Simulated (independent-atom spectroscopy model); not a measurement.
## X-ray reflectivity of WO₃ / CeO₂ / IrO₂ / NbN / GaAs

Model calculation of the specular X-ray reflectivity by Parratt recursion with Névot-Croce roughness and Henke factors; no beam divergence or background; θ is the grazing angle of incidence, not 2θ. Photon energy 8047.8 eV; layers from the top.

```
layer  density (g/cm³)  thickness (nm)  roughness of its top (nm)
  WO₃             7.05            47.8                       0.75
 CeO₂             6.72            7.56                       0.45
 IrO₂            11.39            6.26                       0.61
  NbN             7.34            3.35                        0.9
 GaAs             5.32       substrate                       0.97
```

| θ (°) | log₁₀ R |
| --- | --- |
| 0.07 | -0.01 |
| 0.09 | -0.02 |
| 0.11 | -0.02 |
| 0.13 | -0.02 |
| 0.15 | -0.03 |
| 0.17 | -0.03 |
| 0.19 | -0.04 |
| 0.21 | -0.04 |
| 0.23 | -0.05 |
| 0.25 | -0.06 |
| 0.27 | -0.07 |
| 0.29 | -0.09 |
| 0.31 | -0.11 |
| 0.33 | -0.17 |
| 0.35 | -0.40 |
| 0.37 | -0.74 |
| 0.39 | -0.77 |
| 0.41 | -1.35 |
| 0.43 | -0.96 |
| 0.45 | -2.10 |
| 0.47 | -1.10 |
| 0.49 | -1.65 |
| 0.51 | -1.70 |
| 0.53 | -1.34 |
| 0.55 | -2.30 |
| 0.57 | -1.91 |
| 0.59 | -1.67 |
| 0.61 | -2.37 |
| 0.63 | -2.44 |
| 0.65 | -2.00 |
| 0.67 | -2.30 |
| 0.69 | -2.97 |
| 0.71 | -2.40 |
| 0.73 | -2.37 |
| 0.75 | -2.93 |
| 0.77 | -2.88 |
| 0.79 | -2.55 |
| 0.81 | -2.83 |
| 0.83 | -3.34 |
| 0.85 | -2.87 |

The reflectivity stays below one half from 0.35° on. Away from its ends the grid shows 8 minima deeper than 0.02 in log₁₀ R, and log₁₀ R is -2.9 at 0.85°. Above the critical angle this step would barely resolve the fastest fringes.
